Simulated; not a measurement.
Sensitivity of the gradients in MoS2 with Ga replacing Mo to the input

Cell: a supercell of MoS2 (space group P6_3/mmc) built from an entry of the Crystallography Open Database (COD), with the ions relaxed around the defect (PBE).

```
Ga Mo S
1.0
     6.33800    0.00000    0.00000
    -3.16900    5.48887    0.00000
     0.00000    0.00000   12.32400
Ga Mo S
1 7 16
Direct
  0.19611 0.34822 0.27085
  0.16497 0.83264 0.24880
  0.66468 0.32950 0.24389
  0.66471 0.83539 0.24375
  0.33524 0.16775 0.75015
  0.33526 0.66782 0.75016
  0.83518 0.16774 0.75042
  0.83526 0.66779 0.75096
  0.16846 0.33439 0.62333
  0.16771 0.83400 0.62369
  0.66924 0.33510 0.62373
  0.66923 0.83447 0.62373
  0.31413 0.16528 0.12730
  0.31433 0.64987 0.12703
  0.80850 0.15451 0.11622
  0.82950 0.66487 0.11920
  0.16869 0.33450 0.87673
  0.16949 0.83491 0.87732
  0.66787 0.33369 0.87726
  0.66788 0.83451 0.87727
  0.35105 0.15720 0.38167
  0.35111 0.69399 0.38166
  0.83942 0.16971 0.36963
  0.82922 0.66477 0.37088
```

Sites (sets of like atoms) are named by element and the number of their first atom in this list.

Reference run. Computed with an electronic-structure code: DFT, PBE, plane waves and PAW, scalar-relativistic, collinear spin, 420 eV cutoff, Γ-centred 4×4×2 k-points, Fermi–Dirac smearing 0.01 eV. Start moments as typed (μB): 1 on each Ga, none on the rest.

Question: The input is changed as follows: `total_charge`: not typed → -1; `scf.algorithm`: not typed → direct_min. What happens to V_zz (10²¹ V/m²) and η?

Answer: 

```
site  atom  V_zz reference  η reference  V_zz changed  η changed
  Ga     1           -3.37         0.43         -3.16       0.66
 Mo2     2          -10.82         0.08         -9.25       0.49
 Mo3     3          -10.71         0.19         -9.11       0.50
 Mo4     4          -10.71         0.19         -9.13       0.50
 Mo8     8           -7.42         0.01         -7.62       0.00
 S13    13           -3.13         0.29          2.11       0.82
 S14    14           -3.09         0.27          2.15       0.75
 S15    15           -2.69         0.35          3.27       0.34
 S19    19           -4.99         0.01         -5.16       0.02
 S21    21           -4.07         0.70         -3.61       0.78
 S22    22           -4.03         0.71         -3.59       0.79
 S23    23           -4.27         0.59         -3.23       0.40
```

The largest change of V_zz along a kept axis is on Mo3, from -10.71 to -9.11. The whole tensor moves most on S15, by 3.01 along its most changed direction. In per cent, |V_zz| changes by -6 on Ga, -15 to +3 on Mo, -24 to +3 on S (all sites that start above 2, bar those whose gradient vanishes or changes sign or whose main axis turns by over 40°). Where |V_zz| stays above 0.1 and the axes keep their order, η moves most on Mo2, from 0.08 to 0.49. On S13, S14, S15 the largest principal value lies along another axis in the second run, so the two V_zz can't be compared directly. The table leaves out 9 of the 21 sites, with |V_zz| up to 7.77; their tensors move by 0.76 at most along any direction. The statements above cover all sites. The changed cell holds a charge of -1 on a uniform background, so it isn't the same centre. The absolute magnetisation of the cell goes from 0.0 to 0.2 μB. New warnings: stability check not made.

On the reference run: The defect repeats with the cell of 24 atoms, so it feels its images: sites between two images don't show the values beside a lone defect, and zeros or small values of η there can come from the images' arrangement. Mo and S carry a gradient in the pure host already, so the values there aren't the defect's effect alone. The centre was started off its lattice site, so that it could distort. The defect cell has no gap above 0.1 eV on its mesh, so the values can hang on the smearing and the k-mesh. Without spin–orbit coupling (the program notes it for Mo) the gradients can shift by some per cent, and by up to a factor of two, as the program warns. The start moments die out, and the run ends without spin.

Of two timed runs behind this (inputs of 24 atoms), the shorter needed 6.2 min of wall time and the longer 19 min, on 4 threads of AMD EPYC 9R14 (Zen 4). Launch command: `dft run input.yaml --threads 4 --pin off --max-ram 8192MiB --backend cpu --events-out ev --progress --plain --runs-dir out`. The machines were shared with other jobs. The program was a development build.
